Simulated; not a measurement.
The relaxed structure here is a generated cell of TiAl: the first start was made by placing the elements on the sites of a structure type, and the end was not matched to a known phase here, so it may be hypothetical. Known forms of TiAl include space group No. 123.

The end point of a relaxation of TiAl. Space group Pnma (No. 62). The numbers are results of PBE (plane waves to 420 eV, PAW, scalar-relativistic), not measurements.

```cif
data_Al4Ti4
_chemical_formula_sum 'Ti4 Al4'
_space_group_name_H-M_alt 'P 1'
_space_group_IT_number 1
_cell_length_a 6.78824
_cell_length_b 3.84545
_cell_length_c 5.29230
_cell_angle_alpha 90.000
_cell_angle_beta 90.000
_cell_angle_gamma 90.000
loop_
_space_group_symop_operation_xyz
  'x, y, z'
loop_
_atom_site_label
_atom_site_type_symbol
_atom_site_fract_x
_atom_site_fract_y
_atom_site_fract_z
_atom_site_occupancy
Ti1 Ti 0.32320 0.75000 0.62929 1
Ti2 Ti 0.82320 0.75000 0.87071 1
Ti3 Ti 0.67680 0.25000 0.37071 1
Ti4 Ti 0.17680 0.25000 0.12929 1
Al1 Al 0.45762 0.75000 0.14879 1
Al2 Al 0.95762 0.75000 0.35121 1
Al3 Al 0.54238 0.25000 0.85121 1
Al4 Al 0.04238 0.25000 0.64879 1
```

For TiAl, the volume per atom is 17.27 Å³ and the density is 3.60 g/cm³. The band gap comes out as no gap (metallic) and the density of states at the Fermi level is about 0.97 states/eV/atom (0.05 eV Fermi–Dirac broadening, 7×12×9 k-mesh). The shortest distances is Al–Al 2.55 Å; Al–Ti 2.70 Å; Ti–Ti 3.37 Å and the k-mesh is 7×12×9.

Band energies at high-symmetry points (eV from the Fermi level; labels of this space group; no spin-orbit coupling), from −5 eV up to 0.8 eV:

```csv
point,energies
Γ,-4.27 -3.83 -2.31 -2.07 -1.84 -1.12 -1.06 -1.04 -0.34 0.07 0.21 0.34 0.42 0.49
X,-3.63 -3.63 -2.46 -2.46 -1.09 -1.09 -0.68 -0.68 -0.62 -0.62 0.07 0.07 0.32 0.32
S,-1.55 -1.55 -1.55 -1.55 -1.13 -1.13 -1.13 -1.13 -0.65 -0.65 -0.65 -0.65
Y,-4.69 -4.69 -2.16 -2.16 -1.76 -1.76 -1.00 -1.00 -0.68 -0.68 -0.60 -0.60 -0.48 -0.48
Z,-4.20 -4.20 -3.03 -3.03 -0.93 -0.93 -0.86 -0.86 -0.32 -0.32 0.18 0.18 0.56 0.56
U,-1.60 -1.60 -0.86 -0.86 -0.71 -0.71 -0.69 -0.69 0.11 0.11 0.18 0.18
R,-2.80 -2.80 -2.80 -2.80 -0.63 -0.63 -0.63 -0.63 -0.36 -0.36 -0.36 -0.36
T,-2.90 -2.90 -1.92 -1.92 -1.48 -1.48 -1.01 -1.01 0.32 0.32 0.37 0.37 0.76 0.76
```

No spin polarisation in the result.

The run could not lose the symmetry of its start, so the end can be a saddle point.
